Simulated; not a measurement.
Input file for the program:

Input:
```yaml
crystal:
  lattice:
    - [0.0, 2.7101, 2.7101]
    - [2.7101, 0.0, 2.7101]
    - [2.7101, 2.7101, 0.0]
  atoms:
    - { symbol: Cu, position: [0.0, 0.0, 0.0] }
    - { symbol: Cl, position: [0.75, 0.75, 0.75] }
kpoints:
  mp_grid: { grid: [8, 8, 8] }
basis: { xc_grid: 2 }
hamiltonian:
  xc: pbesol
  pseudopotentials: { paw: { folder: ./paw }, kind: paw }
scf:
  occupations: { method: gaussian, width: 0.05 }
relax:
  f_tol: 0.02
  max_steps: 150
  cell: {}
output: { eigenvalues: true }
```

Output (shortened):

```
Pseudopotential: Cu, paw, valence charge 19
Pseudopotential: Cl, paw, valence charge 7
Functional definition: PBEsol
Crystal: 2 atoms, lattice volume = 39.809 Å³
Basis set: ecut = 420 eV, 749 PW (Γ), exchange–correlation on 54×54×54 points (8 copies of the dense FFT grid, shifted against one another)
Bands: 17, of which v1, the nominal top of the filled ones, is band 13 counted from 1 (12 counted from 0)
Symmetry: 24 space group operations
Space group: F-43m (ITA 216), of the structure as read, at distance tolerance 3.4e-5 Å
k-points: 29 of 512 (time reversal used)
SCF 1 converged in 10 iterations: F = -7650.287054 eV  dr2 = 1.35e-9
relax step   1: F+E_penalty+E_count = -7650.28705354 eV  Δ(F+E_penalty+E_count) = +0.000e0 eV  max|allowed force component| = 1.388e-17 eV/Å  Δτ_max = 0.0000 Å  P = -3.807 GPa  Ω = 39.809 Å³  (10 SCF iters, dr2 threshold 1.00e-7 eV, accepted)
Crystal: 2 atoms, lattice volume = 38.618 Å³
SCF 2 converged in 5 iterations: F = -7650.311045 eV  dr2 = 5.29e-8
relax step   2: F+E_penalty+E_count = -7650.31104487 eV  Δ(F+E_penalty+E_count) = -2.399e-2 eV  max|allowed force component| = 4.337e-17 eV/Å  Δτ_max = 0.0000 Å  P = -2.402 GPa  Ω = 38.618 Å³  energy of the carried Pulay correction = +7.254e-4 eV  (5 SCF …
Crystal: 2 atoms, lattice volume = 36.738 Å³
Basis set: ecut = 420 eV, 725 PW (Γ), exchange–correlation on 54×54×54 points (8 copies of the dense FFT grid, shifted against one another)
SCF 3 converged in 5 iterations: F = -7650.324440 eV  dr2 = 1.19e-7
relax step   3: F+E_penalty+E_count = -7650.32443968 eV  Δ(F+E_penalty+E_count) = -1.339e-2 eV  max|allowed force component| = 3.007e-17 eV/Å  Δτ_max = 0.0000 Å  P = +0.481 GPa  Ω = 36.738 Å³  energy of the carried Pulay correction = +1.949e-3 eV  (5 SCF …
Crystal: 2 atoms, lattice volume = 37.039 Å³
SCF 4 converged in 4 iterations: F = -7650.324642 eV  dr2 = 1.13e-7
relax step   4: F+E_penalty+E_count = -7650.32464165 eV  Δ(F+E_penalty+E_count) = -2.020e-4 eV  max|allowed force component| = 3.007e-17 eV/Å  Δτ_max = 0.0000 Å  P = -0.044 GPa  Ω = 37.039 Å³  energy of the carried Pulay correction = +1.746e-3 eV  (4 SCF …
Crystal: 2 atoms, lattice volume = 37.039 Å³
SCF 5 converged in 7 iterations: F = -7650.322925 eV  dr2 = 4.42e-13
relax step   5: F+E_penalty+E_count = -7650.32292502 eV  Δ(F+E_penalty+E_count) = +1.717e-3 eV  max|allowed force component| = 9.252e-18 eV/Å  Δτ_max = 0.0000 Å  P = -0.055 GPa  Ω = 37.039 Å³  stress off target by 5.45e-2 GPa  SCF on the basis re-selected at …
Crystal: 2 atoms, lattice volume = 37.007 Å³
SCF 6 converged in 4 iterations: F = -7650.322950 eV  dr2 = 1.17e-9
relax step   6: F+E_penalty+E_count = -7650.32294994 eV  Δ(F+E_penalty+E_count) = -2.492e-5 eV  max|allowed force component| = 3.238e-17 eV/Å  Δτ_max = 0.0000 Å  P = -0.001 GPa  Ω = 37.007 Å³  energy of the carried Pulay correction = +1.944e-5 eV  (4 SCF …
Crystal: 2 atoms, lattice volume = 37.007 Å³
SCF 7 converged in 7 iterations: F = -7650.322927 eV  dr2 = 2.87e-12
relax step   7: F+E_penalty+E_count = -7650.32292728 eV  Δ(F+E_penalty+E_count) = +2.266e-5 eV  max|allowed force component| = 2.776e-17 eV/Å  Δτ_max = 0.0000 Å  P = -0.001 GPa  Ω = 37.007 Å³  stress off target by 1.16e-3 GPa  SCF on the basis re-selected at …
SCF converged after 7 iterations
Free energy (F): -7650.322927 eV
Harris-Foulkes:  -7650.322927 eV  (|F-HF|=6.37e-12)
Internal energy: -7650.322927 eV  (E = F + TS)
E sigma→0 (E₀):  -7650.322927 eV
Fermi energy:    8.303805 eV
--- Per-component energies (eV) ---
  E_band       = -506.569348
  E_kinetic    = 413.647456
  E_local      = -6205.736744  (includes V_loc(G=0)·N_el)
  E_nonlocal   = 938.555417
  E_hartree    = 2654.805428
  E_xc         = -172.911989
  E_vxc        = -202.308115  (∫ρ·V_xc dr)
  E_paw        = -2430.148813  (= ΣΔE_a)
  E_vpaw       = -760.339016  (= ΣTr[D̂ρ^β])
  E_aug_tail   = 0.000926  (compensation charges beyond the density's cutoff)
  E_ewald      = -2848.819242
  E_core_change = 0.284635  (= ΣΔE_core)
  E_smearing   =  0.000000  (= −TS)
  E_closure    = 0.000000  (closes the sum)
  Σ components = -7650.322927   (vs F -7650.322927, Δ=0.00e0)
--- Forces (eV/Å), atoms counted from 1 ---
  atom   1  Cu     0.00000000     0.00000000     0.00000000
  atom   2  Cl     0.00000000     0.00000000     0.00000000
  max |Σ_I F_I| component: 2.31e-16 eV/Å
--- Stress (GPa, compression-positive) ---
       -0.001160       0.000000       0.000000
        0.000000      -0.001160       0.000000
        0.000000       0.000000      -0.001160
  P = ⅓ Tr σ = -0.0012 GPa (-0.012 kbar)
--- Band table (eV; the first three rows and the last of 29) ---
  k-point 0: bands = ["-102.9748", "-60.5511", "-60.5511", "-60.5511", "-9.3173", "2.7905", "2.7905", "2.7905", "6.2664", "6.2664", "8.0240", "8.0240", "8.0240", "8.5787", "14.5849", "14.5849", "14.5849"]
  k-point 1: bands = ["-102.9748", "-60.5512", "-60.5512", "-60.5512", "-9.2439", "2.4695", "2.7981", "2.7981", "6.2557", "6.2557", "7.5863", "7.9367", "7.9367", "9.2916", "14.2673", "14.8032", "14.8032"]
  k-point 2: bands = ["-102.9748", "-60.5515", "-60.5512", "-60.5512", "-9.0588", "1.7905", "2.8134", "2.8134", "6.2555", "6.2555", "7.0306", "7.7195", "7.7195", "10.3091", "14.0238", "15.1298", "15.1298"]
  k-point 28: bands = ["-102.9748", "-60.5517", "-60.5516", "-60.5515", "-8.5970", "1.6214", "1.8829", "2.5990", "6.0221", "6.1596", "6.4690", "6.7041", "7.0801", "12.9798", "13.5221", "15.4803", "15.6960"]
--- Relaxed structure (5 steps of the walk, 5 accepted, 2 SCFs on fresh bases) ---
  F+E_penalty+E_count = -7650.32292728 eV   max|allowed force component| = 2.776e-17 eV/Å   (the final SCF, on the basis selected at the relaxed cell)
  cell:  # Å, volume = 37.0072 Å³
    - [0.0, 2.64495713924361, 2.64495713924361]
    - [2.64495713924361, 0.0, 2.64495713924361]
    - [2.64495713924361, 2.64495713924361, 0.0]
  atoms:
    - { symbol: Cu, position: [0.0, 0.0, 0.0] }
    - { symbol: Cl, position: [0.7499999999999999, 0.7499999999999999, 0.7499999999999999] }
```

Cost: very roughly 29 core-seconds on shared cores.

Symmetry was held in the PBEsol relaxation. The run is not spin-polarised.

Potentials: the earlier of the program's two PAW sets. The files were generated under PBE; for other functionals the program regenerates the frozen cores, and for LDA and PBEsol the local potential too.

The program is a plane-wave DFT code.
